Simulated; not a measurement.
An input:

Input:
```yaml
crystal:
  lattice:
    - [7.7876542362, 0.0, 0.0]
    - [-3.8938271181, 6.7443064044, 0.0]
    - [0.0, 0.0, 6.7904886423]
  atoms:
    - { symbol: Si, position: [0.0, 0.0, 0.0] }
    - { symbol: Te, position: [0.1657010105, 0.331402021, 0.7602567015] }
    - { symbol: Te, position: [0.331402021, 0.1657010105, 0.2397432985] }
    - { symbol: Si, position: [0.0, 0.5, 0.0] }
    - { symbol: Te, position: [0.1657010105, 0.8342989895, 0.7602567015] }
    - { symbol: Te, position: [0.3333333333, 0.6666666667, 0.2260937705] }
    - { symbol: Si, position: [0.5, 0.0, 0.0] }
    - { symbol: Te, position: [0.6666666667, 0.3333333333, 0.7739062295] }
    - { symbol: Te, position: [0.8342989895, 0.1657010105, 0.2397432985] }
    - { symbol: Si, position: [0.5, 0.5, 0.0] }
    - { symbol: Te, position: [0.668597979, 0.8342989895, 0.7602567015] }
    - { symbol: Te, position: [0.8342989895, 0.668597979, 0.2397432985] }
    - { symbol: Si, position: [0.0, 0.0, 0.5] }
kpoints:
  mp_grid: { grid: [6, 6, 6] }
hamiltonian:
  xc: r2scan
  pseudopotentials: { paw: { folder: ./paw }, kind: paw }
scf:
  occupations: { method: gaussian, width: 0.05 }
relax:
  f_tol: 0.002
  max_steps: 60
  cell: { stress_tol: 0.008 }
output: { eigenvalues: true }
```

Q: How many symmetry operations and irreducible k-points will the run report?

A: 12 operations, 34 of 216 k-points.

Q: With a cutoff of 500 eV, how many plane waves at Γ?

A: 9067.

It took very roughly 20 core-minutes on shared server cores.

Space group P-3m1. The start of the workflow was typed in or built on a structure type; neither database checked (COD, Materials Project) lists it. Whether it is the stable phase at ambient conditions was not checked. Symmetry was held in the r²SCAN relaxation; its stability against distortions is not shown here. Scalar-relativistic: spin–orbit coupling is off unless named, which matters more the heavier the elements.

Potentials: the earlier of the program's two PAW sets. The files were generated under PBE; for other functionals the program regenerates the frozen cores, and for LDA and PBEsol the local potential too.

The program is a plane-wave DFT code.
